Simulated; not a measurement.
SiBW:
```
CELL_PARAMETERS angstrom
      1.57094    -6.68285     0.00000
      1.57094     6.68285     0.00000
      0.00000     0.00000     3.13347
ATOMIC_POSITIONS crystal
  Si 0.70305 0.29695 0.25000
  Si 0.29695 0.70305 0.75000
  B  0.46708 0.53292 0.75000
  B  0.53292 0.46708 0.25000
  W  0.10291 0.89709 0.75000
  W  0.89709 0.10291 0.25000
```

Relaxed with r²SCAN. Special points in fractions of this cell's reciprocal vectors: Γ (0.000, 0.000, 0.000); Y (-0.500, 0.500, 0.000); C0 (-0.264, 0.736, 0.000); Σ0 (0.264, 0.264, 0.000); Z (0.000, 0.000, 0.500); A0 (0.264, 0.264, 0.500); E0 (-0.264, 0.736, 0.500); T (-0.500, 0.500, 0.500); S (0.000, 0.500, 0.000); R (0.000, 0.500, 0.500).

Problem. List the band energies nearest the Fermi level at these points for the unnamed program at the r²SCAN level (PAW).

Solution. In eV from the Fermi level; about four levels below and three above (degenerate sets whole), none deeper than 8.9 eV; points with the same levels are listed once.

```json
[
 {"k": "Γ", "below": "-3.92 -3.06 -2.66 -0.25", "above": "0.06 0.34 0.40"},
 {"k": "Y", "below": "-2.05 -0.73 -0.18 -0.02", "above": "0.49 2.01 2.73"},
 {"k": "C0", "below": "-3.32 -3.25 -1.59 -0.26", "above": "0.78 0.79 1.79"},
 {"k": "Z", "below": "-1.42 -1.42 -0.93 -0.93", "above": "2.18 2.18 2.27 2.27"},
 {"k": "A0", "below": "-5.13 -5.13 -3.56 -3.56", "above": "1.09 1.09 2.59 2.59"},
 {"k": "T", "below": "-1.62 -1.62 -1.30 -1.30", "above": "2.00 2.00 2.89 2.89"},
 {"k": "S", "below": "-3.32 -3.23 -1.61 -0.41", "above": "0.48 1.19 1.75"},
 {"k": "R", "below": "-5.06 -5.06 -3.56 -3.56", "above": "1.14 1.14 2.60 2.60"}
]
```

Space group Cmcm. The start of the workflow was typed in or built on a structure type; neither database checked (COD, Materials Project) lists it. Whether it is the stable phase at ambient conditions was not checked. Symmetry was held in the r²SCAN relaxation; whether a distortion lowers the energy is not shown. The run is not spin-polarised. Spin–orbit coupling is left out wherever it is not named.

Potentials: the earlier of the program's two PAW sets. The files were generated under PBE; for other functionals the program regenerates the frozen cores, and for LDA and PBEsol the local potential too.
